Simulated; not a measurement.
# Carriers in ZnS (P6_3mc)

```
CELL_PARAMETERS angstrom
3.80622 0.00000 0.00000
-1.90311 3.29628 0.00000
0.00000 0.00000 6.24655
ATOMIC_POSITIONS crystal
Zn 0.33333 0.66667 0.00540
Zn 0.66667 0.33333 0.50540
S 0.33333 0.66667 0.37960
S 0.66667 0.33333 0.87960
```

Computed, not measured; unless marked otherwise by r²SCAN, all-electron LAPW, scalar-relativistic. k mesh 6×6×4, fixed occupations, basis error target 1 meV/atom. The cell was relaxed by PAW under this functional.

Extrema are searched on a 10×10×6 mesh and refined by Newton steps; masses come from band slopes 0.005 Å⁻¹ away, 1/m* = (1/ħ²) d²E/dk², negative for holes (the finite step makes the lightest masses up to about 3 % heavy). k is in units of the reciprocal vectors.

Where are the band edges, and is the gap direct?

The valence maximum lies at Gamma (0.000, 0.000, 0.000) and the conduction minimum at Gamma (0.000, 0.000, 0.000), so the generalised Kohn-Sham gap of 2.784 eV is direct.

What are the electron masses at the edge?

The principal masses are 0.178, 0.206, 0.206 mₑ. One valley has a density-of-states mass (m₁m₂m₃)^(1/3) = 0.196; the direction-averaged conductivity mass 3/Σ(1/mᵢ) is 0.196 mₑ.

Several bands lie at or near the hole edge, or its surface isn't an ellipsoid. What are the masses by direction?

```json
{"direction": "x", "branch from the edge": "1", "its level at the point (eV from the edge)": "0.000", "m*/mₑ": "-1.57"}
{"direction": "x", "branch from the edge": "2", "its level at the point (eV from the edge)": "0.000", "m*/mₑ": "-0.196"}
{"direction": "x", "branch from the edge": "3", "its level at the point (eV from the edge)": "-0.086", "m*/mₑ": "-1.41"}
{"direction": "y", "branch from the edge": "1", "its level at the point (eV from the edge)": "0.000", "m*/mₑ": "-1.57"}
{"direction": "y", "branch from the edge": "2", "its level at the point (eV from the edge)": "0.000", "m*/mₑ": "-0.196"}
{"direction": "y", "branch from the edge": "3", "its level at the point (eV from the edge)": "-0.086", "m*/mₑ": "-1.41"}
{"direction": "z", "branch from the edge": "1", "its level at the point (eV from the edge)": "0.000", "m*/mₑ": "-1.55"}
{"direction": "z", "branch from the edge": "2", "its level at the point (eV from the edge)": "0.000", "m*/mₑ": "-1.55"}
{"direction": "z", "branch from the edge": "3", "its level at the point (eV from the edge)": "-0.086", "m*/mₑ": "-0.162"}
{"direction": "x+y", "branch from the edge": "1", "its level at the point (eV from the edge)": "0.000", "m*/mₑ": "-1.57"}
{"direction": "x+y", "branch from the edge": "2", "its level at the point (eV from the edge)": "0.000", "m*/mₑ": "-0.196"}
{"direction": "x+y", "branch from the edge": "3", "its level at the point (eV from the edge)": "-0.086", "m*/mₑ": "-1.41"}
{"direction": "x+z", "branch from the edge": "1", "its level at the point (eV from the edge)": "0.000", "m*/mₑ": "-1.56"}
{"direction": "x+z", "branch from the edge": "2", "its level at the point (eV from the edge)": "0.000", "m*/mₑ": "-0.35"}
{"direction": "x+z", "branch from the edge": "3", "its level at the point (eV from the edge)": "-0.086", "m*/mₑ": "-0.29"}
{"direction": "y+z", "branch from the edge": "1", "its level at the point (eV from the edge)": "0.000", "m*/mₑ": "-1.56"}
{"direction": "y+z", "branch from the edge": "2", "its level at the point (eV from the edge)": "0.000", "m*/mₑ": "-0.35"}
{"direction": "y+z", "branch from the edge": "3", "its level at the point (eV from the edge)": "-0.086", "m*/mₑ": "-0.29"}
{"direction": "x+y+z", "branch from the edge": "1", "its level at the point (eV from the edge)": "0.000", "m*/mₑ": "-1.56"}
{"direction": "x+y+z", "branch from the edge": "2", "its level at the point (eV from the edge)": "0.000", "m*/mₑ": "-0.278"}
{"direction": "x+y+z", "branch from the edge": "3", "its level at the point (eV from the edge)": "-0.086", "m*/mₑ": "-0.394"}
```

Along the Cartesian direction x+y+z the conduction slope is 0.1944 eV·Å one step out. What is it four steps out, and what does that say?

0.7732 eV·Å, 3.977 times the first; a parabola would give 4, so the band is nearly parabolic here.

What electronic dielectric constant and refractive index follow from the same bands (independent particles)?

ε∞ = (5.53, 5.53, 5.62), so n ≈ √ε∞ = 2.36 (mean over directions) well under the gap and the normal reflectivity is ((n − 1)/(n + 1))² = 0.164. With the conductivity mass, a hydrogenic donor screened by ε∞ alone would bind by 13.6 eV × m*/ε∞² = 86 meV; static screening by the ions makes it shallower. Local fields, left out here, lower ε∞ by several per cent.

What gap does PAW give in the same cell?

2.776 eV, -8 meV from the LAPW value.

Cells strained by ±0.5 % (all lengths, zz alone, equal engineering shears γ in yz, zx, xy; ions relaxed) give deformation potentials. How do the edge levels move, in eV per unit strain against the centre of the top valence set?

| point | k | side | bands | level (eV) | d/dlnV | d/dε_zz | d/dγ | split/ε_zz | split/γ |
| --- | --- | --- | --- | --- | --- | --- | --- | --- | --- |
| Gamma | 0.00 0.00 0.00 | valence | 2 | 0.000 | 0.00 | 0.00 | 0.00* | 0.00 | 4.30 |
| Gamma | 0.00 0.00 0.00 | conduction | 1 | 2.784 | -4.73 | -7.85 | -0.04* | – | – |
| A | 0.00 0.00 -0.50 | conduction | 2 | 4.108 | -3.02 | 0.43 | -0.04 | 0.00 | 0.09 |
| M | -0.50 0.00 0.00 | valence | 1 | -0.911 | 1.47 | 0.89 | 3.70 | – | – |
| M | -0.50 0.00 0.00 | conduction | 1 | 4.044 | 0.94 | 4.56 | 7.05 | – | – |
| M | -0.50 0.50 0.00 | valence | 1 | -0.911 | 1.47 | 0.89 | -3.77 | – | – |
| M | -0.50 0.50 0.00 | conduction | 1 | 4.044 | 0.94 | 4.56 | -7.12 | – | – |
| M | 0.00 -0.50 0.00 | valence | 1 | -0.911 | 1.47 | 0.89 | -0.04 | – | – |
| M | 0.00 -0.50 0.00 | conduction | 1 | 4.044 | 0.94 | 4.56 | -0.04 | – | – |
| L | -0.50 0.00 -0.50 | conduction | 2 | 3.959 | -0.13 | -4.29 | 2.20 | 0.00 | 8.08 |
| L | -0.50 0.50 -0.50 | conduction | 2 | 3.959 | -0.13 | -4.29 | -2.27 | 0.00 | 2.17 |
| L | 0.00 -0.50 -0.50 | conduction | 2 | 3.959 | -0.13 | -4.29 | -0.04 | 0.00 | 5.91 |

Sets with another level within 0.15 eV are left out, since it mixes in under strain; the reference set stays in any case. Entries marked * vanish by symmetry to first order; what they show is the residue of the finite step. These cells use a basis error target of 0.5 meV/atom.

Keep in mind: semilocal gaps are low, and what follows the gap (onsets, screening, light masses) shifts with it; without spin-orbit coupling, bands that meet at the valence top are not the light and heavy holes of experiment; wurtzite ZnS is metastable at ambient conditions; the frozen-core PAW files of the compared runs were fitted under PBE, their cores solved anew for this functional.

Time and hardware: 10 timed runs behind this (inputs of 4 atoms) took 10 s to 5.4 min of wall time each (median 96 s), on 2 threads of Arm Neoverse V1. Of these: r2SCAN band structure, 2.2 min. Launch command: `dft run input.yaml --threads 2 --pin off --max-ram 6144MiB --backend cpu --events-out ev --progress --plain --runs-dir out`. The hosts were shared, so the times are rough. The program was a development build.
